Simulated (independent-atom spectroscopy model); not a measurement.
Calculated: angle-resolved photoelectron peak ratio of a uniform film on a substrate, with effective attenuation lengths from TPP-2M inelastic mean free paths (nominal band gaps) corrected for elastic scattering by the single-scattering albedo, Dirac-Hartree-Slater cross sections, magic-angle geometry in the dipole approximation. Angles are from the surface normal. Film Si (2.31 g/cm³) on InP (4.81 g/cm³), photon energy 1486.7 eV, peaks Si 2s (film) and In 3d5/2 (substrate).

Attenuation lengths: 2.75 nm for the film peak in the film, 2.23 nm for the substrate peak in the film and 1.98 nm in the substrate.

**Question.** The model is R = R∞·[1 − exp(−d/(L_f cos θ))]/exp(−d/(L_s cos θ)), with L_f and L_s the lengths of the film and substrate peaks in the film, and R∞ = 0.2535 the ratio of the two bulk signals. How thick is the film?

```csv
emission angle (°),film/substrate ratio
0,2.00
10,2.08
20,2.36
30,2.97
40,4.30
45,5.60
50,7.83
55,12.2
```

**Answer.** d = 5.0 nm. At normal emission 1 − exp(−d/L_f) = 0.837 and exp(−d/L_s) = 0.106, which gives R ≈ 2.00.
